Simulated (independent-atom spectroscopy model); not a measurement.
# Angle-resolved photoemission from 5.3 nm MoS₂ on SrTiO₃

Simulated: angle-resolved photoelectron peak ratio of a uniform film on a substrate, with effective attenuation lengths from TPP-2M inelastic mean free paths (nominal band gaps) corrected for elastic scattering by the single-scattering albedo, Dirac-Hartree-Slater cross sections, magic-angle geometry in the dipole approximation. Angles are from the surface normal. Film MoS₂ (4.82 g/cm³) on SrTiO₃ (5.12 g/cm³), photon energy 1253.6 eV, peaks Mo 3d5/2 (film) and O 1s (substrate).

Attenuation lengths: 1.71 nm for the film peak in the film, 1.27 nm for the substrate peak in the film and 1.25 nm in the substrate.

The ratio is R = R∞·[1 − exp(−d/(L_f cos θ))]/exp(−d/(L_s cos θ)), with L_f and L_s the first two lengths and R∞ = 0.9786 the ratio of the bulk signals, which holds the third.

```
emission angle (°)  film/substrate ratio
                 0                  59.9
                10                  64.1
                20                  78.9
                30                   116
                40                   220
```
